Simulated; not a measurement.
Here is the system:

SiO₂:
Space group P4₁2₁2 (No. 92); a = b = 4.983 Å, c = 6.921 Å, α = β = γ = 90.00°

```json
[
 {"atom": "Si", "site": "4a", "symmetry": "..2", "x": "0.3021", "y": "0.3021", "z": "0.0000"},
 {"atom": "O", "site": "8b", "symmetry": "1", "x": "0.2383", "y": "0.1086", "z": "0.1811"}
]
```

This is the r²SCAN-relaxed structure.

Task: All from DFT-r²SCAN with PAW potentials, unless another level is named. Give the static dielectric constant ε0 (ions relaxed, cell fixed).

Result: 4.00 (xx = yy), 3.79 (zz).

Task: Predict the electronic dielectric constant ε∞ (DFPT).

Result: 2.21 (xx = yy), 2.19 (zz).

Task: What about the Bader charges?

Result: Si +3.37, O -1.68 e.

Task: Give the Born charges (a third of the trace).

Result: Si +3.34, O -1.67 e.

Space group P4_12_12. The cell was relaxed with r²SCAN under the symmetry of its start; phonons on a q-mesh show no instability.

Potentials: the earlier of the program's two PAW sets. The files were generated under PBE; for other functionals the program regenerates the frozen cores, and for LDA and PBEsol the local potential too.
